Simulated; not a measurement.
# Two states of CrPbO3

```
CELL_PARAMETERS angstrom
3.87097 0.00000 0.00000
0.00000 3.87097 0.00000
0.00000 0.00000 7.74194
ATOMIC_POSITIONS crystal
Cr 0.00000 0.00000 0.00000
Cr 0.00000 0.00000 0.50000
O 0.50000 0.00000 0.00000
O 0.50000 0.00000 0.50000
O 0.00000 0.50000 0.00000
O 0.00000 0.50000 0.50000
O 0.00000 0.00000 0.25000
O 0.00000 0.00000 0.75000
Pb 0.50000 0.50000 0.25000
Pb 0.50000 0.50000 0.75000
```

Level: r2SCAN, with U_eff = 5.44 eV on Cr d (all-electron-ortho-atomic projectors); 500 eV; 6×6×3 Γ-centred mesh; fermi-dirac occupations (width 0.1 eV); the program, fixed geometry.

State A: Cr1 up, Cr2 up (collinear spin). State B: Cr1 up, Cr2 down (collinear spin).

Task: Which state is lower, and how do they differ?

Result: State A is lower by 19.5 meV an atom at zero smearing; in free energy at this smearing B lies +17.4 meV an atom from A.

```tsv
state	free energy (meV/atom)	largest moment in a small sphere (μB)	net moment (μB/cell)	gap on mesh (eV)	pressure (GPa)	largest force (eV/Å)
A	0.0	2.32	4.10	metal	3.6	0.00
B	17.4	2.32	0.00	metal	2.5	0.00
```

Origin: a known structure type with other elements, at an estimated volume, so it need not be a known compound. Caveats: another magnetic order, which this cell may not hold, can open a gap.

Timing: of two timed runs behind this (inputs of 10 atoms), the shorter needed 60 s of wall time and the longer 74 s, on 2 threads (processor not recorded). The program was a development build.
